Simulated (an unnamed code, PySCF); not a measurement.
A molecule has these computed properties:

- dipole moment (PBE/def2-TZVPD, PySCF; gas phase, geometry ωB97X-D3(BJ)/def2-TZVP): 0.00 D
- orbital gap (HF/def2-TZVPD, PySCF; gas phase, geometry ωB97X-D3(BJ)/def2-TZVP): 15.32 eV
- atomisation energy (CCSD(T)/CBS(cc-pV(Q+d)Z,cc-pV(5+d)Z) + [CCSDT(Q) - CCSD(T)]/cc-pV(D+d)Z + core + X2C, the unnamed code; electronic, to ground-state atoms. No spin-orbit coupling): 346.8 kcal/mol
- dipole moment (HF/def2-TZVPD, PySCF; gas phase, geometry B3LYP-D3(BJ)/def2-TZVP): 0.00 D
- dipole moment (PBE/def2-TZVPD, PySCF; gas phase, geometry B3LYP-D3(BJ)/def2-TZVP): 0.00 D
- highest occupied level (PBE/def2-TZVPD, PySCF; gas phase, geometry B3LYP-D3(BJ)/def2-TZVP): -8.29 eV
- orbital gap (PBE/def2-TZVPD, PySCF; gas phase, geometry B3LYP-D3(BJ)/def2-TZVP): 4.53 eV
- highest occupied level (HF/def2-TZVPD, PySCF; gas phase, geometry B3LYP-D3(BJ)/def2-TZVP): -14.70 eV
- mean static polarisability (PBE/def2-TZVPD, PySCF; gas phase, geometry ωB97X-D3(BJ)/def2-TZVP): 29.2 bohr³

Task: To which candidate do these values belong?
A. HO3W+ (SMILES [O]=[W+](=[O])[OH])
B. O3S (SMILES O=S(=O)=O)
C. O3Re+ (SMILES [O]=[Re+](=[O])=[O])
D. H5BO (SMILES B.O)

Result: B, O3S (SMILES O=S(=O)=O). The others differ: H5BO (SMILES B.O) has dipole moment 4.29 D (HF/def2-TZVPD, PySCF) and highest occupied level -11.81 eV (HF/def2-TZVPD, PySCF); HO3W+ (SMILES [O]=[W+](=[O])[OH]) has orbital gap 2.50 eV (PBE/def2-TZVPD, PySCF; gas phase, geometry PBE0-D3(BJ)/def2-SVP) and highest occupied level -13.76 eV (PBE/def2-TZVPD, PySCF; gas phase, geometry PBE0-D3(BJ)/def2-SVP); O3Re+ (SMILES [O]=[Re+](=[O])=[O]) has orbital gap 2.04 eV (PBE/def2-TZVPD, PySCF; gas phase, geometry PBE0-D3(BJ)/def2-TZVP) and highest occupied level -14.96 eV (PBE/def2-TZVPD, PySCF; gas phase, geometry PBE0-D3(BJ)/def2-TZVP).
